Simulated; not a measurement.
NbAs (I4_1md), relaxed with PBE (plane waves, PAW): a = b = 3.473 Å, c = 11.750 Å, α = β = γ = 90.00°.

ΔH_f (eV/atom): -0.69

Question: The same phase is relaxed and computed with PBEsol in the same code. What are the cell and these values now?

Answer: a = b = 3.439 Å, c = 11.595 Å, α = β = γ = 90.00°.

ΔH_f (eV/atom): -0.76

All cells were relaxed under the symmetry of their starts (and spin orders); stability against distortions was not tested throughout. Rows with no word on spin ran without spin polarisation. Spin–orbit coupling is left out wherever it is not named.

Potentials: the earlier of the program's two PAW sets. The files were generated under PBE; for other functionals the program regenerates the frozen cores, and for LDA and PBEsol the local potential too.

The program is a plane-wave DFT code.

Formation energies count from the lowest solids of the elements computed at the same level, not from gases.
